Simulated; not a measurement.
NbCu3Te4:
```
CELL_PARAMETERS angstrom
      5.85654     0.00000     0.00000
      0.00000     5.85654     0.00000
      0.00000     0.00000     5.85654
ATOMIC_POSITIONS crystal
  Nb 0.00000 0.00000 0.00000
  Cu 0.00000 0.00000 0.50000
  Cu 0.50000 0.00000 0.00000
  Cu 0.00000 0.50000 0.00000
  Te 0.73903 0.73903 0.26097
  Te 0.73903 0.26097 0.73903
  Te 0.26097 0.26097 0.26097
  Te 0.26097 0.73903 0.73903
```

Relaxed with PBEsol.

**Question.** Give charges and volumes of the independent atoms from Bader basins, PBEsol in a plane-wave PAW code.

**Answer.** 

```
atom  Bader charge (e)  Bader volume (Å³)
----  ----------------  -----------------
Nb1              +1.16               16.2
Cu2              +0.04               16.3
Te5              -0.32               33.9
```

Space group P-43m. The first step of the workflow began from a Materials Project structure, measured or hypothetical; the Crystallography Open Database copy checked does not list it. Whether it is the stable phase at ambient conditions was not checked. The cell was relaxed with PBEsol under the symmetry of its start; whether a distortion lowers the energy is not shown. The run is not spin-polarised. Scalar-relativistic: spin–orbit coupling is off unless named, which matters more the heavier the elements.

Potentials: the later of the program's two PAW sets.
